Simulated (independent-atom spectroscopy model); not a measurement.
Calculated thin-foil intensities (RBEB ionisation, xraylib yields and rates) for an ideal detector. Only a fixed set of main lines is modelled (Kα, Kβ; from Sc Lℓ, Lη, Lα, Lβ1-4,6,15, Lγ1-3; from Gd Mα and Mβ, which are rough), and Siegbahn partners within 80 eV are merged at their weighted mean. Lines under 0.5 % are left out. Conditions: 60 keV beam, spectrum up to 20 keV.

Q: Every element of the compound shows at least one peak. Which elements are present, and in what ratio?

| energy (keV) | relative intensity |
| --- | --- |
| 0.183 | 100.0 |
| 0.678 | 5.8 |
| 0.693 | 1.5 |
| 0.776 | 65.7 |
| 0.791 | 18.8 |
| 0.866 | 3.6 |
| 1.686 | 3.0 |
| 1.762 | 1.1 |
| 1.922 | 76.5 |
| 1.996 | 32.5 |
| 2.068 | 4.8 |
| 2.347 | 0.66 |
| 6.925 | 60.3 |
| 7.649 | 8.1 |
| 14.933 | 26.0 |
| 16.734 | 4.2 |
| 17.013 | 0.57 |

In this model the signal per atom, relative to the largest, is 0.327 for the peak at 0.183, 0.859 for the peak at 0.776, 1.00 for the peak at 1.922.

A: YCoB₄. Assignments: 0.183 B Kα1,2, 0.678 Co Lℓ, 0.693 Co Lη, 0.776 Co Lα1,2, 0.791 Co Lβ1, 0.866 Co Lβ3,4, 1.686 Y Lℓ, 1.762 Y Lη, 1.922 Y Lα1,2, 1.996 Y Lβ1, 2.068 Y Lβ3,4, 2.347 Y Lγ2,3, 6.925 Co Kα1,2, 7.649 Co Kβ1,3, 14.933 Y Kα1,2, 16.734 Y Kβ1,3, 17.013 Y Kβ2. Intensity over signal per atom gives B 100.0/0.327 ≈ 310, Co 65.7/0.859 ≈ 77, Y 76.5/1.00 ≈ 77, in the ratio 4 : 1 : 1.
